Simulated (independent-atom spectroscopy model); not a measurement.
Model calculation of the specular X-ray reflectivity by Parratt recursion with Névot-Croce roughness and Henke factors; no beam divergence or background; θ is the grazing angle of incidence, not 2θ. Photon energy 8047.8 eV (λ = 1.5406 Å).

Question: A film of NbN lies on Si (density 2.33 g/cm³, roughness 0.95 nm). What thickness, density and surface roughness give this curve?

| θ (°) | log₁₀ R |
| --- | --- |
| 0.09 | -0.01 |
| 0.13 | -0.02 |
| 0.17 | -0.02 |
| 0.21 | -0.03 |
| 0.25 | -0.04 |
| 0.29 | -0.06 |
| 0.33 | -0.09 |
| 0.37 | -0.21 |
| 0.41 | -1.05 |
| 0.45 | -0.89 |
| 0.49 | -1.89 |
| 0.53 | -1.37 |
| 0.57 | -1.64 |
| 0.61 | -2.48 |
| 0.65 | -1.91 |
| 0.69 | -2.03 |
| 0.73 | -2.83 |
| 0.77 | -2.52 |
| 0.81 | -2.36 |
| 0.85 | -2.80 |
| 0.89 | -3.26 |
| 0.93 | -2.81 |
| 0.97 | -2.89 |
| 1.01 | -3.46 |
| 1.05 | -3.46 |
| 1.09 | -3.19 |
| 1.13 | -3.40 |
| 1.17 | -3.93 |
| 1.21 | -3.73 |
| 1.25 | -3.60 |
| 1.29 | -3.88 |
| 1.33 | -4.27 |
| 1.37 | -4.05 |
| 1.41 | -4.01 |
| 1.45 | -4.32 |
| 1.49 | -4.57 |
| 1.53 | -4.40 |
| 1.57 | -4.43 |
| 1.61 | -4.72 |
| 1.65 | -4.88 |
| 1.69 | -4.77 |
| 1.73 | -4.83 |
| 1.77 | -5.10 |
| 1.81 | -5.21 |
| 1.85 | -5.14 |
| 1.89 | -5.24 |
| 1.93 | -5.47 |
| 1.97 | -5.55 |
| 2.01 | -5.53 |
| 2.05 | -5.64 |

Answer: The curve was made with thickness 27.7 nm, density 7.36 g/cm³ and roughness 0.65 nm. In a fit the fringe spacing fixes the thickness, the fringe contrast, and the critical angle where the film's is the higher one, the density, and the decay at high angle the roughness. Three successive clear minima on this grid, from 1.49° to 1.81°, give λ/(2Δsin θ) ≈ 28 nm without a refraction correction.
